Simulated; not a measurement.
TeMo (rock salt, space group No. 225) at seven volumes, the unnamed program at the PBEsol level (PAW), scaled uniformly. One row is withheld.

```csv
V (Å³/atom),P (GPa)
18.807,?
19.428,9.25
20.048,4.23
20.668,0.00
21.288,-3.55
21.908,-6.53
22.528,-9.03
```

### Question
Fit the shown pressures and predict the withheld one.

### Answer
P = (3/2)B₀(x^(7/2) − x^(5/2))[1 + (3/4)(B′ − 4)(x − 1)] with x = (V₀/V)^(2/3). Least squares on the six rows gives V₀ = 20.668 Å³/atom, B₀ = 129 GPa, B′ = 4.80. At V = 18.807, x = 1.0649 and P = 15.28 GPa. The run itself gave 15.23 GPa.

Space group Fm-3m (rock salt). The start of the workflow was typed in or built on a structure type; neither database checked (COD, Materials Project) lists it. Its standing as an ambient phase is unchecked. Symmetry was held in the PBEsol relaxation. At this level the phase is mechanically unstable. The run is not spin-polarised. Its formation energy is positive at this level, so the cell may be metastable or incomplete. Scalar-relativistic: spin–orbit coupling is off unless named, which matters more the heavier the elements.

Potentials: the earlier of the program's two PAW sets. The files were generated under PBE; for other functionals the program regenerates the frozen cores, and for LDA and PBEsol the local potential too.
